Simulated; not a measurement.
RaF$_{2}$: levels with and without spin–orbit coupling

```xyz
3
Lattice="0.0000 3.1840 3.1840 3.1840 0.0000 3.1840 3.1840 3.1840 0.0000" Properties=species:S:1:pos:R:3 pbc="T T T"
Ra    0.0000    0.0000    0.0000
F     1.5920    1.5920    1.5920
F     4.7760    4.7760    4.7760
```

Atoms are numbered in the order listed.

The cell is COD entry 1010655, as deposited and not checked against the literature; nothing was relaxed. It is an old determination, and later ones may differ.

All numbers are computed: DFT, PBE, all-electron LAPW, scalar-relativistic; DFT, PBE, all-electron LAPW, Dirac equation with spin-orbit coupling.

The runs use a Γ-centred 8×8×8 k mesh, Fermi–Dirac smearing of 0.03 eV, basis error target 0.5 meV/atom, no spin polarisation.

Levels between -4 and 3 eV, each run counted from its own valence-band top. Scalar levels are listed once for both spins; with the coupling every spinor state is counted. Levels near the edges of the range can cross them.

Problem. At Γ (0.000, 0.000, 0.000) the scalar-relativistic levels are -1.45 (×3), -0.17 (×3). What are they with spin–orbit coupling?

Solution. -1.68 (×2), -1.65 (×4), -0.56 (×2), -0.27 (×4).

Problem. At X (0.500, 0.000, 0.500) the scalar-relativistic levels are -1.54, -0.45 (×2), -0.31, -0.14 (×2). What are they with spin–orbit coupling?

Solution. -1.76 (×2), -0.69 (×2), -0.64 (×2), -0.57 (×2), -0.53 (×2), 0.00 (×2).

Problem. At U (0.625, 0.250, 0.625) the scalar-relativistic levels are -1.32, -0.60, -0.36 (×2), -0.21, -0.19. What are they with spin–orbit coupling?

Solution. -1.54 (×2), -0.83 (×2), -0.80 (×2), -0.57 (×2), -0.32 (×2), -0.15 (×2).

Problem. Without the coupling the gap is 6.07 eV, indirect from the line K (0.375, 0.375, 0.75)–Γ to Γ. And with it?

Solution. 5.87 eV, indirect from X (0.5, 0, 0.5) to Γ.

Time and hardware: of two timed runs behind this (inputs of 3 atoms), the shorter needed 30 s of wall time and the longer 49 s, on one thread of AMD EPYC 9R45 (Zen 5), where recorded. Launch command of the longer: `dft run input.yaml --threads 1 --pin off --max-ram 4096MiB --backend cpu --events-out ev --progress --plain --runs-dir out`. Some hosts were shared, so the times are rough. The program was a development build.
